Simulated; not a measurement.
**Response of CdPd to small distortions**

```yaml
crystal:
  lattice:
    - [3.02760, 0.00000, 0.00000]
    - [0.00000, 3.02760, 0.00000]
    - [0.00000, 0.00000, 3.63100]
  atoms:
    - { symbol: Cd, position: [0.00000, 0.00000, 0.00000] }
    - { symbol: Pd, position: [0.50000, 0.50000, 0.50000] }
```

Atom numbers follow the list: Cd1, Pd2.

The cell comes from COD entry 1524979, which wasn't checked; take it as a given geometry.

Spin polarisation is left out, and whether a magnetic state lies lower isn't shown here.

Level of theory: DFT, PBE, all-electron LAPW, scalar-relativistic.

Sampling and basis: a Γ-centred 11×11×9 k mesh, Fermi–Dirac smearing of 0.05 eV, basis error target 0.5 meV/atom, no spin polarisation.

The unchanged cell is at 6.09 GPa.

In a metal, stresses and small energies carry noise from the k mesh.

x, y and z are the Cartesian axes of the cell as listed; fractional coordinates follow a strain, and an engineering shear is twice the off-diagonal strain component.

With xy engineering shear strain of -4 %: energy change +5 meV/atom; stress change (xx, yy, zz, yz, xz, xy) 0.16, 0.16, 0.20, 0.00, 0.00, 2.29 GPa, compression positive.

With xy engineering shear strain of +1 %: energy change under 1 meV/atom; stress change (xx, yy, zz, yz, xz, xy) 0.01, 0.01, 0.01, 0.00, 0.00, -0.59 GPa, compression positive.

(1) With this change (atom 2 (Pd) moved by (0.0289, 0.0289, 0.0289) Å), what becomes of the energy and stress and forces?

(2) What force constant does this one finite step give for Pd2 along its displacement (all its periodic images move with it)?

Answers

(1) Energy change +4 meV/atom; stress change (xx, yy, zz, yz, xz, xy) 0.12, 0.12, 0.17, 0.10, 0.10, 0.06 GPa, compression positive; change of the force on Pd2 (-0.140, -0.140, -0.211) eV/Å.

(2) k = −ΔF·u/|u|² = 5.66 eV/Å², so the force pulls the atom back.

Run times: 4 timed runs behind this (inputs of 2 atoms) needed 46 s to 3 min of wall time each, on one thread of Arm Neoverse V1. Launch command: `dft run input.yaml --threads 1 --pin off --max-ram 2048MiB --backend cpu --events-out ev --progress --plain --runs-dir out`. The hosts were shared with other jobs. The program was a development build.
